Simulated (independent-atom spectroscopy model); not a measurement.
Simulated microprobe data: single-scattering Monte Carlo (8000 tracks, Dirac elastic cross sections, Joy-Luo stopping), k-ratios against notional pure-element standards, absorption on the way out, no fluorescence or Coster-Kronig feeding. H to Be give no line.

Q: At 25 keV and take-off angle 52.5° a compound of density 2.368 g/cm³ gives the k-ratios K Kα 0.115, Ga Kα 0.251, Cl Kα 0.500. It holds only these elements. What is its simplest formula?

A: The composition follows by iterating the matrix correction: KGaCl₄, with mass fractions K 15.6 %, Ga 27.8 %, Cl 56.6 %. The matrix corrections, mass fraction over k-ratio, are K 1.36, Ga 1.11, Cl 1.13; the escaping fractions of the generated X-rays are K 0.65, Ga 0.97, Cl 0.77.

Run: 1.3 s of CPU time on 1 thread of Intel(R) Xeon(R) Processor @ 2.60GHz (shared host), peak memory 0.87 GiB. The time includes the standards where they had not yet been cached.
